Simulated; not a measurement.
Here is the system:

ScAl$_{3}$N$_{4}$:
```
ScAl3N4
1.0
    3.43558     0.00000     0.00000
   -1.71779     2.97530     0.00000
    0.00000     0.00000     8.36410
Al N Sc
3 4 1
Direct
  0.00000   0.00000   0.75950
  0.33333   0.66667   0.00000
  0.00000   0.00000   0.24050
  0.00000   0.00000   0.00000
  0.33333   0.66667   0.23775
  0.00000   0.00000   0.50000
  0.33333   0.66667   0.76225
  0.33333   0.66667   0.50000
```

This is the PBEsol-relaxed structure.

Question: All from PBEsol (plane waves, PAW), unless another level is named. Estimate the formation energy from the elements (no fitted shifts).

Answer: -1418 meV/atom.

Question: Next, the smallest direct gap on the standard path?

Answer: 2.81 eV.

Question: Predict the hole effective mass.

Answer: 0.25, 0.91, 0.91 mₑ (principal values).

Question: Give the band gap.

Answer: 2.59 eV (indirect).

Question: And the conduction-band minimum?

Answer: at H (2 equivalent valleys).

Question: And the valence-band maximum?

Answer: at Γ.

Space group P-6m2. The start of the workflow was typed in or built on a structure type; neither database checked (COD, Materials Project) lists it. Whether it is the stable phase at ambient conditions was not checked. The PBEsol relaxation kept the symmetry of its start; its stability against distortions is not shown here. The run is not spin-polarised. The references are the lowest solids computed at this level, not always the standard phases (solids in place of the gases).

Potentials: the earlier of the program's two PAW sets. The files were generated under PBE; for other functionals the program regenerates the frozen cores, and for LDA and PBEsol the local potential too.
